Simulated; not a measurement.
CaCu$_{5}$:
```cif
data_CaCu5
_chemical_formula_sum 'Ca1 Cu5'
_space_group_name_H-M_alt 'P6/mmm'
_space_group_IT_number 191
_space_group_name_Hall '-P 6 2'
_cell_length_a 5.12381
_cell_length_b 5.12381
_cell_length_c 4.04616
_cell_angle_alpha 90.000
_cell_angle_beta 90.000
_cell_angle_gamma 120.000
loop_
_atom_site_label
_atom_site_type_symbol
_atom_site_symmetry_multiplicity
_atom_site_Wyckoff_symbol
_atom_site_fract_x
_atom_site_fract_y
_atom_site_fract_z
_atom_site_occupancy
Ca1 Ca 1 a 0.00000 0.00000 0.00000 1
Cu1 Cu 2 c 0.33333 0.66667 0.00000 1
Cu2 Cu 3 g 0.50000 0.50000 0.50000 1
```

Relaxed with PBE.

### Question
Tabulate the valence density and the electron localisation function along the shortest Cu–Cu contact (2.51 Å), plane-wave PAW PBE.

### Answer


| distance from Cu (Å) | density (e/Å³) | ELF |
|---|---|---|
| 0.25 | 38.12 | 0.79 |
| 0.38 | 18.99 | 0.57 |
| 0.50 | 8.11 | 0.35 |
| 0.63 | 3.31 | 0.24 |
| 0.75 | 1.42 | 0.19 |
| 0.88 | 0.66 | 0.17 |
| 1.00 | 0.40 | 0.18 |
| 1.13 | 0.32 | 0.22 |
| 1.25 | 0.29 | 0.24 |
| 1.38 | 0.32 | 0.22 |
| 1.50 | 0.40 | 0.18 |
| 1.63 | 0.66 | 0.18 |
| 1.75 | 1.41 | 0.19 |
| 1.88 | 3.31 | 0.24 |
| 2.00 | 8.11 | 0.35 |
| 2.13 | 18.98 | 0.57 |
| 2.26 | 38.12 | 0.79 |

The density is the valence pseudo-density with augmentation charge, so density and ELF within about 1 Å of a nucleus are not all-electron values.

The workflow started from a Materials Project entry (that database holds measured and hypothetical structures alike); the Crystallography Open Database copy checked does not list it. Its standing as an ambient phase is unchecked. The PBE relaxation kept the symmetry of its start; of distortions, only those at the zone centre were tested. No spin polarisation was allowed.

Potentials: the later of the program's two PAW sets.
